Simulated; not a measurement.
PbS (rock salt, Fm-3m) at seven volumes, DFT-PBE with PAW potentials, scaled uniformly. One row is withheld.

| V (Å³/atom) | P (GPa) | gap on the k-mesh (eV) |
|---|---|---|
| 24.679 | 6.10 | 0.13 |
| 25.493 | 3.73 | 0.27 |
| 26.306 | ? | ? |
| 27.120 | 0.00 | 0.49 |
| 27.933 | -1.47 | 0.58 |
| 28.747 | -2.71 | 0.67 |
| 29.561 | -3.77 | 0.74 |

Fit the shown pressures and predict the withheld one.

P = (3/2)B₀(x^(7/2) − x^(5/2))[1 + (3/4)(B′ − 4)(x − 1)] with x = (V₀/V)^(2/3). Least squares on the six rows gives V₀ = 27.118 Å³/atom, B₀ = 52.7 GPa, B′ = 4.34. At V = 26.306, x = 1.0205 and P = 1.71 GPa. The run itself gave 1.71 GPa.

Do the same for the gap.

A parabola in y = ln(V/V₀) gives E_g = 0.49 + (3.3)y + (-5)y² eV; at y = -0.0304 that is 0.39 eV. The run gave 0.39 eV.

Symmetry was held in the PBE relaxation. Spin–orbit coupling is left out wherever it is not named.

Potentials: the later of the program's two PAW sets.
